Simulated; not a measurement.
With plane-wave PAW r²SCAN+D4, MoS₂ in the hexagonal phase (P6_3/mmc; Mo on 2b, S on 4f) relaxes to a = 3.177 Å, c = 12.581 Å. Mo has 6 nearest neighbours from 2.40 Å (trigonal prismatic); S has 3 nearest neighbours from 2.40 Å (trigonal pyramidal). Its formation energy from the elements is -0.99 eV/atom, with no fitted shifts.

The Kohn–Sham gap is 1.05 eV (indirect). The valence maximum lies at Γ and the conduction minimum at K (2 equivalent valleys). The screened hybrid HSE06 puts the gap at 1.45 eV. Gap from r²SCAN+D4 with spin–orbit coupling: 1.04 eV. Electrons at the band edge weigh 0.48, 0.48, 24 mₑ (principal values). The hole mass is 0.78 mₑ (isotropic).

The bulk modulus is 31.2 GPa. The relaxed-ion elastic constants in GPa are C11 = 227, C12 = 61.9, C13 = 12.3, C33 = 35.3, C44 = 8.8. Perturbation theory gives ε∞ = 14.6 (xx = yy), 5.48 (zz). Letting the ions move raises it to ε0 = 14.7 (xx = yy), 5.50 (zz). Born charges are Mo -0.70, S +0.35 e. The phonon dispersion is stable (no imaginary branch). Without the LO–TO term the highest mode at Γ lies at 476 cm⁻¹. Bader charges are Mo +1.32, S -0.66 e.

The first step of the workflow began from a Materials Project structure, measured or hypothetical. Its sites differ from those of the usual phase in this space group: another stacking or structure type. Symmetry was held in the r²SCAN+D4 relaxation. The run is not spin-polarised. The references are the lowest solids computed at this level, not always the standard phases. Scalar-relativistic: spin–orbit coupling is off unless named, which matters more the heavier the elements.

Potentials: the earlier of the program's two PAW sets. The files were generated under PBE; for other functionals the program regenerates the frozen cores, and for LDA and PBEsol the local potential too.
